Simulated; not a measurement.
Ce2SeO2:
```
CELL_PARAMETERS angstrom
      4.02614     0.00000     0.00000
     -2.01307     3.48674     0.00000
      0.00000     0.00000     7.10753
ATOMIC_POSITIONS crystal
  Ce 0.33333 0.66667 0.21050
  Ce 0.66667 0.33333 0.78950
  Se 0.00000 0.00000 0.50000
  O  0.33333 0.66667 0.87540
  O  0.66667 0.33333 0.12460
```
The run started spin-polarised and ended ferromagnetic, with a final moment of -2.0 μB per cell (↓ is the majority spin).

Relaxed with r²SCAN. Special points in fractions of this cell's reciprocal vectors: Γ (0.000, 0.000, 0.000); M (0.500, 0.000, 0.000); K (0.333, 0.333, 0.000); A (0.000, 0.000, 0.500); L (0.500, 0.000, 0.500); H (0.333, 0.333, 0.500).

List the band energies nearest the valence-band maximum at these points for r²SCAN in a plane-wave PAW code.

In eV from the valence-band maximum; about four levels below and three above (degenerate sets whole), none deeper than 8.9 eV; points with the same levels are listed once.

```
k                                  below                above
---  -----------------------------------  -------------------
Γ ↑              -5.09 -2.94 -2.38 -2.38       0.55 1.40 1.40
M ↑              -4.30 -4.16 -3.51 -2.92       0.62 1.22 1.39
K ↑              -4.05 -4.03 -4.03 -3.62  0.54 1.23 1.48 1.48
A ↑              -4.16 -3.92 -2.27 -2.27       0.83 1.37 1.37
L ↑              -4.20 -3.94 -3.34 -3.04       0.89 1.07 1.39
H ↑              -3.74 -3.71 -3.33 -3.33       0.78 1.34 1.37
Γ ↓               -2.42 -2.42 -0.67 0.00       0.29 0.58 0.58
M ↓              -3.57 -2.96 -0.33 -0.26       0.25 0.69 0.73
K ↓  -4.05 -4.05 -4.05 -3.65 -0.24 -0.24       0.14 0.75 0.75
A ↓              -2.33 -2.33 -0.53 -0.20       0.37 0.63 0.63
L ↓              -3.37 -3.06 -0.30 -0.26       0.41 0.45 0.66
H ↓              -3.36 -3.36 -0.23 -0.23       0.26 0.74 0.74
```

Space group P-3m1. The workflow started from a Materials Project entry (that database holds measured and hypothetical structures alike); the Crystallography Open Database copy checked does not list it. Whether it is the stable phase at ambient conditions was not checked. Symmetry was held in the r²SCAN relaxation; its stability against distortions is not shown here. Magnetic state: ferromagnetic, the only order run, not a proven ground state. The 4f shell is in the valence, and the state reached may lie above the lowest one. Other orbital occupations within this spin state were not tried. No Hubbard U is applied. Spin–orbit coupling is left out wherever it is not named.

Potentials: the later of the program's two PAW sets.
